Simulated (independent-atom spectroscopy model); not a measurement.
## Ba₂CeSnO₆: X-ray fluorescence

Material: Ba₂CeSnO₆, density 6.441 g/cm³ (from a DFT-relaxed cell). Calculated with the Sherman equation for a thick sample under monochromatic light: primary fluorescence only, ideal detector. Only a fixed set of main lines is modelled (Kα, Kβ; from Sc Lℓ, Lη, Lα, Lβ1-4,6,15, Lγ1-3; from Gd Mα and Mβ, which are rough), and Siegbahn partners within 80 eV are merged at their weighted mean. Lines under 1 keV or 0.3 % are left out.

Conditions: 59.54 keV photons, incidence 45°, take-off 45° from the surface.

```
energy (keV)  assignment  relative intensity  depth (μm)
       4.465    Ba Lα1,2                0.53         2.6
       4.827      Ba Lβ1                0.31         3.0
       4.838    Ce Lα1,2                0.39         3.0
      25.044      Sn Kα2                16.6          53
      25.271      Sn Kα1                31.6          54
      28.471    Sn Kβ1,3                10.8          66
      29.112      Sn Kβ2                 2.1          68
      31.817      Ba Kα2                53.2          55
      32.194      Ba Kα1               100.0          56
      34.279      Ce Kα2                34.3          62
      34.720      Ce Kα1                64.0          63
      36.353    Ba Kβ1,3                35.6          68
      37.257      Ba Kβ2                 7.9          71
      39.170      Ce Kβ3                 4.8          46
      39.258      Ce Kβ1                 9.3          47
      40.230      Ce Kβ2                 3.2          49
```

The depth is the 1/e sampling depth of each line in this geometry.

No peak is listed for O: its lines are not excited, lie outside the range or fall under the cut.
